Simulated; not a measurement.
Starting cell, VO₂ (rutile):

```xyz
6
Lattice="4.5836 0.0000 0.0000 0.0000 4.5836 0.0000 0.0000 0.0000 2.8386" Properties=species:S:1:pos:R:3 pbc="T T T"
V      0.0000     0.0000     0.0000
V      2.2918     2.2918     1.4193
O      1.3752     1.3752     0.0000
O      3.6670     0.9166     1.4193
O      0.9166     3.6670     1.4193
O      3.2084     3.2084     0.0000
```

In this cell atom 5 (O, nearest neighbour V at 1.922 Å; its periodic images, 2.8 Å or more away, move with it) is moved by s along Cartesian [110], unit vector (0.707, 0.707, 0.000); all other atoms and the cell stay fixed.

All values below come from PBE (plane waves to 420 eV, PAW, scalar-relativistic). k mesh 8×8×13 (Γ-centred), Fermi-Dirac smearing 0.05 eV. The energy includes the smearing's −TS. With partly filled bands, energies and forces of such displacements shift with the k mesh and the smearing. Relaxed VO2 ends ferromagnetic. This is a high-temperature form of VO2. VO2 is run spin-polarised and with no Hubbard U. VO2 was relaxed with its symmetry unable to fall. Other magnetic orders were not checked, so this need not be the ground state. The zero of ΔE is the undisplaced structure. The last digit holds for this mesh only.

| s (Å) | ΔE (meV/cell) |
|---|---|
| -0.380 | 451.0 |
| -0.304 | 287.3 |
| -0.228 | 160.7 |
| -0.152 | 71.0 |
| -0.076 | 17.7 |
| 0.000 | 0.0 |
| 0.076 | 17.7 |
| 0.152 | 71.0 |
| 0.228 | 160.7 |
| 0.304 | 287.3 |
| 0.380 | 451.0 |

Task: What force constant k = d²E/ds² at s = 0 does the table give?

Result: 6.1 eV/Å². It is the second difference of the nearest points, corrected with the next pair.

Task: With k = 6.12 eV/Å² from the forces, is the well harmonic out to s = 0.380 Å?

Result: ½ks² = 442 meV/cell against the computed 451 meV/cell, so the well is close to harmonic there.

(For displaced atoms, the force is minus the slope of the energy, and its curvature is a force constant, which sets phonon frequencies.)
